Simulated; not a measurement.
# Fe2OSTe as a free-standing sheet: computed properties

Fe$_{2}$OSTe:
```
Fe2OSTe
1.0
    3.80724     0.00000     0.00000
    0.00000     3.80724     0.00000
    0.00000     0.00000    33.00000
O Fe Te S
1 2 1 1
Cartesian
  0.00000   0.00000  16.15467
  1.90362   0.00000  16.26257
  0.00000   1.90362  16.26257
  1.90362   1.90362  18.16504
  1.90362   1.90362  14.83496
```
The run is spin-polarised; directions of the spins, atom by atom: 0 ↑ ↑ 0 0.
Free-standing layer in the xy plane with vacuum along z and no interaction between images.

Method: the unnamed program at the PBE level (PAW). Lattice and atoms are relaxed at this level; other levels are named.

**Structure**

| Property | Value |
|---|---|
| In-plane lattice | a = 3.807 Å |
| Distance between the outermost nuclei | 3.33 Å |

**Electronic structure**

| Property | Result |
|---|---|
| Electronic character | metallic |
| Work function | 4.36 from the upper, 5.41 eV from the lower vacuum level |
| Step of the vacuum level across the layer | 1.04 eV |

**Magnetism**

| Item | Value |
|---|---|
| Magnetic order | ferromagnetic |
| Net moment | 0.86 μB per atom |

Space group P4mm (V2Se2O-type). The layer was typed in or built on a layer type; whether it exists free-standing was not checked. The PBE relaxation kept the symmetry of its start; whether a distortion lowers the energy is not shown. Magnetic state: ferromagnetic, chosen from 3 collinear starts compared on coarse meshes (ties went to the first, and starts can fall back to one state), not a proven ground state. No Hubbard U is applied. The compound may be a true metal, but semilocal functionals without U, or a wrong spin order, can also close a gap. Scalar-relativistic: spin–orbit coupling is off unless named, which matters more the heavier the elements.

Potentials: the later of the program's two PAW sets.
